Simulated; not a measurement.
Ca (nearly bcc (W type), I4/mmm) at seven volumes, the unnamed program at the r²SCAN level (PAW), shape and atoms relaxed at each. One row is withheld.

```tsv
V (Å³/atom)	P (GPa)
39.415	1.87
40.714	1.19
42.013	0.56
43.313	0.00
44.612	-0.50
45.911	-0.94
47.211	?
```

### Question
Fit the shown pressures and predict the withheld one.

### Answer
P = (3/2)B₀(x^(7/2) − x^(5/2))[1 + (3/4)(B′ − 4)(x − 1)] with x = (V₀/V)^(2/3). Least squares on the six rows gives V₀ = 43.321 Å³/atom, B₀ = 17.6 GPa, B′ = 2.64. At V = 47.211, x = 0.9443 and P = -1.35 GPa. The run itself gave -1.34 GPa.

The first step of the workflow began from a Materials Project structure, measured or hypothetical; the Crystallography Open Database files this formula in space group No. 229, but the cells were not matched. It is not the phase usual at ambient conditions (space group No. 225). The cell lies within 0.08 Å of space group Im-3m (bcc (W type)), so the lower symmetry may be a remainder of the relaxation. Symmetry was held in the r²SCAN relaxation; its stability against distortions is not shown here.

Potentials: the later of the program's two PAW sets.
